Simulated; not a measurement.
Se:
```
CELL_PARAMETERS angstrom
      3.70558     0.00000     0.00000
     -1.85279     3.20913     0.00000
      0.00000     0.00000    33.00000
ATOMIC_POSITIONS crystal
  Se 0.66667 0.33333 0.45260
  Se 0.00000 0.00000 0.50000
  Se 0.33333 0.66667 0.54740
```
The layer is periodic in x and y and isolated along z.

Relaxed with r²SCAN+D4. Special points in fractions of this cell's reciprocal vectors: Γ (0.000, 0.000, 0.000); M (0.500, 0.000, 0.000); K (0.333, 0.333, 0.000).

### Question
List the band energies nearest the valence-band maximum at these points for the unnamed program at the r²SCAN+D4 with spin–orbit coupling level (PAW).

### Answer
In eV from the valence-band maximum; about four levels below and three above (degenerate sets whole), none deeper than 8.9 eV; points with the same levels are listed once.

```csv
k,below,above
Γ,-0.67 -0.67 -0.45 -0.45,0.84 0.84 1.57 1.57
M,-1.28 -1.28 -0.87 -0.87,1.71 1.71 2.70 2.70
K,-1.56 -1.56 -0.65 -0.65,2.60 2.60 2.72 2.72
```

Space group P-3m1 (α-tellurene (1T)-type). The layer was typed in or built on a layer type; whether it exists free-standing was not checked. Symmetry was held in the r²SCAN+D4 relaxation; whether a distortion lowers the energy is not shown.

Potentials: the later of the program's two PAW sets.
